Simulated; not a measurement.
LiMgBN₂ in space group I-4m2 (No. 119; Li on 2d, Mg on 2c, B on 2b, N on 4e) under volume change, r²SCAN in a plane-wave PAW code, shape and atoms relaxed at each volume.

```tsv
V (Å³/atom)	E − E(relaxed) (meV/atom)	P (GPa)	gap on the k-mesh (eV)
11.457	31.3	9.58	3.27
11.835	13.2	5.90	3.16
12.212	3.1	2.74	3.06
12.590	0.0	0.00	2.97
12.968	2.8	-2.35	2.88
13.345	(withheld)	(withheld)	(withheld)
13.723	(withheld)	(withheld)	(withheld)
```

Question: Fill in the missing entries.

Answer: 
- 13.723, E − E(relaxed) (meV/atom): 23.2
- 13.723, P (GPa): -6.10
- 13.723, gap on the k-mesh (eV): 2.72
- 13.345, E − E(relaxed) (meV/atom): 10.8
- 13.345, P (GPa): -4.37
- 13.345, gap on the k-mesh (eV): 2.80

Question: What does a third-order Birch–Murnaghan fit give for V₀, B₀ and B′?

Answer: V₀ = 12.59 Å³/atom, B₀ = 84.1 GPa, B′ = 4.0.

Question: How does the gap respond to pressure near equilibrium?

Answer: dE_g/d ln V ≈ -3.0 eV, so dE_g/dP = −(dE_g/d ln V)/B₀ ≈ 36 meV/GPa (for the gap sampled on this mesh).

The workflow started from a Materials Project entry (that database holds measured and hypothetical structures alike); the Crystallography Open Database copy checked does not list it. With Li and Mg taken as one species the cell has the higher symmetry I4/mmm, so it may be an ordered model of a mixed-site phase. Its standing as an ambient phase is unchecked. The r²SCAN relaxation kept the symmetry of its start; whether a distortion lowers the energy is not shown.

Potentials: the later of the program's two PAW sets.
